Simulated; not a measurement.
CuI (zinc blende, F-43m) under volume change, HSE06 in a plane-wave PAW code, scaled uniformly.

```json
[
 {"V (Å³/atom)": "25.743", "E − E(relaxed) (meV/atom)": "31.8", "P (GPa)": "4.43", "gap on the k-mesh (eV)": "2.79"},
 {"V (Å³/atom)": "26.591", "E − E(relaxed) (meV/atom)": "13.2", "P (GPa)": "2.66", "gap on the k-mesh (eV)": "2.72"},
 {"V (Å³/atom)": "27.440", "E − E(relaxed) (meV/atom)": "3.1", "P (GPa)": "1.18", "gap on the k-mesh (eV)": "2.65"},
 {"V (Å³/atom)": "28.289", "E − E(relaxed) (meV/atom)": "0.0", "P (GPa)": "-0.02", "gap on the k-mesh (eV)": "2.59"},
 {"V (Å³/atom)": "29.137", "E − E(relaxed) (meV/atom)": "2.9", "P (GPa)": "-1.03", "gap on the k-mesh (eV)": "2.54"},
 {"V (Å³/atom)": "29.986", "E − E(relaxed) (meV/atom)": "10.6", "P (GPa)": "-1.86", "gap on the k-mesh (eV)": "2.49"},
 {"V (Å³/atom)": "30.835", "E − E(relaxed) (meV/atom)": "22.3", "P (GPa)": "-2.55", "gap on the k-mesh (eV)": "2.44"}
]
```

What does a third-order Birch–Murnaghan fit give for V₀, B₀ and B′?

V₀ = 28.27 Å³/atom, B₀ = 36.9 GPa, B′ = 5.3.

How does the gap respond to pressure near equilibrium?

dE_g/d ln V ≈ -1.9 eV, so dE_g/dP = −(dE_g/d ln V)/B₀ ≈ 52 meV/GPa (for the gap sampled on this mesh).

The cell was relaxed with HSE06 under the symmetry of its start. The run is not spin-polarised. Spin–orbit coupling is left out wherever it is not named.

Potentials: the earlier of the program's two PAW sets. The files were generated under PBE; for other functionals the program regenerates the frozen cores, and for LDA and PBEsol the local potential too.
